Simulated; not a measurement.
With DFT-r²SCAN with PAW potentials, PbS in the nearly rock salt structure (R3m) relaxes to a = 4.224 Å, c = 10.349 Å. Pb has 6 nearest neighbours from 2.98 Å (octahedral); S has 6 nearest neighbours from 2.98 Å (octahedral). Against the elements it lies at -664 meV/atom, with no fitted shifts.

It is gapped at this level: 0.69 eV (smallest direct gap 0.69 eV). The valence maximum lies at T and the conduction minimum at L, but the band edges at T and L agree within 1 meV: in ideal rock salt these are the four equivalent L points, and the gap is direct there. The electron mass is 0.17, 0.17, 0.18 mₑ (principal values). The hole mass is 0.13, 0.13, 0.23 mₑ (principal values).

An equation-of-state fit gives a bulk modulus of 48.2 GPa. This is not the modulus of rock salt alone: the cells expanded by 3% or more relaxed into a polar distortion, which softens the fit, and the elastic constants below imply a stiffer crystal. The relaxed-ion elastic constants in GPa are C11 = 98.6, C12 = 30.9, C13 = 44.1, C14 = -18.7, C33 = 85.3, C44 = 47.1. The elastic constants imply a Debye temperature near 231 K.

The cell lies within 0.08 Å of space group Fm-3m (rock salt), so the lower symmetry may be a remainder of the relaxation. The r²SCAN relaxation kept the symmetry of its start. The references are the lowest solids computed at this level, not always the standard phases. Scalar-relativistic: spin–orbit coupling is off unless named, which matters more the heavier the elements.

Potentials: the later of the program's two PAW sets.
